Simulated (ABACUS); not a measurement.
Band structure of InSb (F-43m, 8 atoms in the cell; from Materials Project mp-20012).

```
InSb
1.0
    6.63322     0.00000     0.00000
    0.00000     6.63322     0.00000
    0.00000     0.00000     6.63322
In Sb
4 4
Cartesian
  0.00000   0.00000   0.00000
  0.00000   3.31661   3.31661
  3.31661   0.00000   3.31661
  3.31661   3.31661   0.00000
  1.65830   1.65830   4.97491
  1.65830   4.97491   1.65830
  4.97491   1.65830   1.65830
  4.97491   4.97491   4.97491
```

Method: LDA (PW92), PseudoDojo 0.4 standard norm-conserving LDA (tails mended) pseudopotentials (plane waves; ABACUS 3.10.1).

Settings: KPT = MP 3 3 3 0 0 0; basis_type = pw; dft_functional = PWLDA; ecutwfc = 84 Ry; smearing_method = fd; smearing_sigma = 0.00999582 Ry; potentials = PseudoDojo 0.4 standard norm-conserving LDA (tails mended); symmetry = 1; symmetry_prec = 1e-05; ks_solver = dav; scf_nmax = 100; scf_thr = 1.0e-09 Ry; mixing_type = broyden.

Spin-orbit coupling is left out, which matters for bands and gaps with elements this heavy. The structure comes from a collection of computed structures, made at another level of theory; the collection holds predicted forms beside known ones. No clean gap shows at this smearing width and mesh (spacing up to 0.32 Å⁻¹); the mesh is coarse for partly filled bands, so the values carry mesh errors. Semi-local functionals can close small gaps.

Points are given in units of this cell's reciprocal vectors. Levels in eV from the Fermi level, bands 53 to 60:
```csv
point,53,54,55,56,57,58,59,60
Γ (0 0 0),-2.11,-0.89,-0.07,-0.07,-0.07,1.21,1.21,1.21
X (0 0.5 0),-1.35,-1.35,-1.35,-1.35,1.45,1.45,2.21,2.21
M (0.5 0.5 0),-1.02,-1.02,-1.02,-1.02,1.73,1.73,1.73,1.73
R (0.5 0.5 0.5),-0.98,-0.98,-0.98,-0.98,0.21,0.21,0.21,0.21
```

1 band crosses the Fermi level along this path, so the cell has no gap at this level.

The Fermi level comes from the SCF mesh, which can miss band crossings, so its place against them is uncertain.

The labels belong to the zone of the cell as typed, which is larger than the primitive one, so the bands are folded: a gap that looks direct here can be indirect in the primitive zone.

“Tails mended”: in these copies of the files the far tail of each local potential was reset to the Coulomb form.
